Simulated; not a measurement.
Here is the system:

ZnGa2S4:
```
ZnGa2S4
1.0
   -2.62928     2.62928     5.16686
    2.62928    -2.62928     5.16686
    2.62928     2.62928    -5.16686
Zn Ga S
1 2 4
Direct
  0.25000   0.75000   0.50000
  0.00000   0.00000   0.00000
  0.75000   0.25000   0.50000
  0.38116   0.37455   0.51955
  0.62545   0.14500   0.00661
  0.85500   0.86161   0.48045
  0.13839   0.61884   0.99339
```

This is the PBEsol-relaxed structure. x, y and z are the axes in which the lattice vectors are written.

All from PBEsol in a plane-wave PAW code, unless another level is named. Predict the hole effective mass, band 2 of 2 at the edge.

0.22 along x, 0.77 along z (mₑ).

Predict the hole effective mass with spin–orbit coupling.

0.34, 0.36, 0.76 mₑ (principal values).

Next, the electron effective mass with spin–orbit coupling?

0.20, 0.20, 0.25 mₑ (principal values).

Next, the valence-band maximum?

at Γ.

Space group I-4. The first step of the workflow began from a Materials Project structure, measured or hypothetical; the Crystallography Open Database copy checked does not list it. Its standing as an ambient phase is unchecked. The cell was relaxed with PBEsol under the symmetry of its start; its stability against distortions is not shown here. Spin–orbit coupling is left out wherever it is not named.

Potentials: the later of the program's two PAW sets.

Edges and masses are those of Kohn–Sham bands, whose gap is no quasiparticle gap.
